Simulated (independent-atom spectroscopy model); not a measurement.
**Microprobe k-ratios of Mg₃V₂O₈**

Material: Mg₃V₂O₈, density 3.506 g/cm³ (from a DFT-relaxed cell). k-ratios are calculated against notional pure-element standards by Monte Carlo with 8000 tracks; absorption is included, secondary fluorescence is not, and H to Be give no line. Absorption of lines under 1 keV comes from tables that are poor there, so their k-ratios are uncertain by tens of per cent; lines near an edge of the matrix are ill-defined too.

Beam 10 keV at normal incidence, take-off angle 40°.

```csv
line,mass share (%),k-ratio,k / mass fraction,escaping fraction,mean depth (nm)
Mg Kα,24.1,0.190,0.79,0.72,260
V Kα,33.6,0.281,0.84,0.99,170
O Kα,42.3,0.222,0.53,0.39,280
```

Run: 0.33 s of CPU time on 1 thread of Intel(R) Xeon(R) Processor @ 2.60GHz (shared host), peak memory 0.87 GiB. The time includes the standards where they had not yet been cached.
